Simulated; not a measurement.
Mg (9R (Sm type), space group No. 166) at seven volumes, LDA in a plane-wave PAW code, shape and atoms relaxed at each. One row is withheld.

```tsv
V (Å³/atom)	P (GPa)
19.703	4.51
20.353	2.77
21.003	1.28
21.652	0.00
22.302	-1.10
22.951	-2.05
23.601	?
```

Question: Fit the shown pressures and predict the withheld one.

Answer: Third-order Birch–Murnaghan: P = (3/2)B₀(x^(7/2) − x^(5/2))[1 + (3/4)(B′ − 4)(x − 1)] with x = (V₀/V)^(2/3). Least squares on the six rows gives V₀ = 21.652 Å³/atom, B₀ = 39.54 GPa, B′ = 4.02. At V = 23.601, x = 0.9442 and P = -2.87 GPa. The run itself gave -2.86 GPa.

Space group R-3m (9R (Sm type)). The first step of the workflow began from a Materials Project structure, measured or hypothetical; the Crystallography Open Database copy checked does not list it. It is not the phase usual at ambient conditions (space group No. 194). Symmetry was held in the LDA relaxation; its stability against distortions is not shown here.

Potentials: the earlier of the program's two PAW sets. The files were generated under PBE; for other functionals the program regenerates the frozen cores, and for LDA and PBEsol the local potential too.
